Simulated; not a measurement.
The calculation used an electronic-structure code, DFT PBE, scalar-relativistic, plane waves, PAW, and for the lanthanide a 4f-in-core norm-conserving potential. Cutoff 770 eV, Γ-centred meshes of about 0.25 Å⁻¹ or finer for metals and 0.3 Å⁻¹ for insulators (2π included), Gaussian smearing. No spin polarisation.

A search over trial structures of KEr gave this relaxed cell.

Space group R3m:H (No. 160). a = 3.607 Å, b = 3.607 Å, c = 43.010 Å, α = 90.00°, β = 90.00°, γ = 120.00°
```json
{"atom": "K", "site": "3a", "symmetry": "3m", "x": "0.3333", "y": "0.6667", "z": "0.2344"}
{"atom": "K", "site": "3a", "symmetry": "3m", "x": "0.6667", "y": "0.3333", "z": "0.0677"}
{"atom": "Er", "site": "3a", "symmetry": "3m", "x": "0.0000", "y": "0.0000", "z": "0.1510"}
{"atom": "Er", "site": "3a", "symmetry": "3m", "x": "0.0000", "y": "0.0000", "z": "0.3177"}
```

Q: Is it a true minimum?

A: As far as tested, yes. The phonons at Γ show no imaginary mode. (Phonon run: 12×12×4 k mesh, Gaussian smearing of 0.10 eV.) After random moves of the atoms it relaxes back. Other q points weren't tested. The optical modes at Γ run from 11 to 107 cm⁻¹. Around K on its first site lie 6 K at 3.61 Å and 6 Er at 4.15 Å; K on its second site has 6 K at 3.61 Å and 6 Er at 4.14 Å; Er on its first site is surrounded by 6 Er at 3.61 Å and 6 K at 4.14–4.15 Å; Er on its second site is surrounded by 6 Er at 3.61 Å and 6 K at 4.14–4.15 Å.

Phonons of metals hang on the k mesh and the smearing.

The lanthanide is trivalent by construction, without f bands, f moments or other valences.

Wall-clock times, where recorded: PBE cell relaxation (4 atoms), 13 min on one thread; PBE phonon run, 19 min on 3 threads. They ran on AMD EPYC 9R45 (Zen 5). Launch command of the longer: `dft run input.yaml --threads 3 --pin off --max-ram 8448MiB --backend cpu --events-out ev --progress --plain --runs-dir out`. The times give a sense of scale, and aren't a controlled comparison. The hosts were shared with other jobs. The program was a development build.
